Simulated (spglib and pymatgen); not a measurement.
**ZnS structure problem**

Space group P3m1 (No. 156); a = b = 3.8109 Å, c = 56.0567 Å, α = β = 90.00°, γ = 120.00°

| atom | site | symmetry | x | y | z |
|---|---|---|---|---|---|
| Zn | 1a | 3m. | 0.0000 | 0.0000 | 0.1667 |
| Zn | 1a | 3m. | 0.0000 | 0.0000 | 0.5555 |
| Zn | 1c | 3m. | 0.6667 | 0.3333 | 0.2777 |
| Zn | 1c | 3m. | 0.6667 | 0.3333 | 0.7223 |
| Zn | 1a | 3m. | 0.0000 | 0.0000 | 0.7778 |
| Zn | 1a | 3m. | 0.0000 | 0.0000 | 0.4444 |
| Zn | 1a | 3m. | 0.0000 | 0.0000 | 0.6667 |
| Zn | 1b | 3m. | 0.3333 | 0.6667 | 0.0556 |
| Zn | 1b | 3m. | 0.3333 | 0.6667 | 0.6111 |
| Zn | 1c | 3m. | 0.6667 | 0.3333 | 0.1111 |
| Zn | 1b | 3m. | 0.3333 | 0.6667 | 0.2222 |
| Zn | 1c | 3m. | 0.6667 | 0.3333 | 0.9444 |
| Zn | 1b | 3m. | 0.3333 | 0.6667 | 0.3889 |
| Zn | 1a | 3m. | 0.0000 | 0.0000 | 0.3333 |
| Zn | 1b | 3m. | 0.3333 | 0.6667 | 0.8334 |
| Zn | 1a | 3m. | 0.0000 | 0.0000 | 0.0001 |
| Zn | 1c | 3m. | 0.6667 | 0.3333 | 0.5000 |
| Zn | 1a | 3m. | 0.0000 | 0.0000 | 0.8889 |
| S | 1b | 3m. | 0.3333 | 0.6667 | 0.4306 |
| S | 1a | 3m. | 0.0000 | 0.0000 | 0.0417 |
| S | 1a | 3m. | 0.0000 | 0.0000 | 0.5972 |
| S | 1c | 3m. | 0.6667 | 0.3333 | 0.1528 |
| S | 1c | 3m. | 0.6667 | 0.3333 | 0.7639 |
| S | 1b | 3m. | 0.3333 | 0.6667 | 0.0972 |
| S | 1c | 3m. | 0.6667 | 0.3333 | 0.9862 |
| S | 1a | 3m. | 0.0000 | 0.0000 | 0.7083 |
| S | 1a | 3m. | 0.0000 | 0.0000 | 0.8194 |
| S | 1a | 3m. | 0.0000 | 0.0000 | 0.3749 |
| S | 1c | 3m. | 0.6667 | 0.3333 | 0.3194 |
| S | 1b | 3m. | 0.3333 | 0.6667 | 0.6528 |
| S | 1a | 3m. | 0.0000 | 0.0000 | 0.9305 |
| S | 1a | 3m. | 0.0000 | 0.0000 | 0.4861 |
| S | 1b | 3m. | 0.3333 | 0.6667 | 0.2639 |
| S | 1c | 3m. | 0.6667 | 0.3333 | 0.5417 |
| S | 1a | 3m. | 0.0000 | 0.0000 | 0.2083 |
| S | 1b | 3m. | 0.3333 | 0.6667 | 0.8750 |

Primitive lattice vectors (Å):
```
 3.8109   0.0000   0.0000
-1.9054   3.3003   0.0000
 0.0000   0.0000  56.0567
```

Problem. Compute the reciprocal basis b1, b2, b3 (a_i·b_j = 2π δ_ij).

Solution. rows in 1/Å:
```
1.6488  0.9519  0.0000
0.0000  1.9038  0.0000
0.0000  0.0000  0.1121
```

Zone volume 0.3518 Å⁻³.

Problem. How many irreducible k-points remain of a Γ-centred 12×12×1 mesh, with time reversal?

Solution. 19 of 144.

The structure is the DFT-relaxed one (GGA, GGA+U or r2SCAN) of Materials Project entry mp-556989. Analysis: spglib and pymatgen, 0.01 Å.
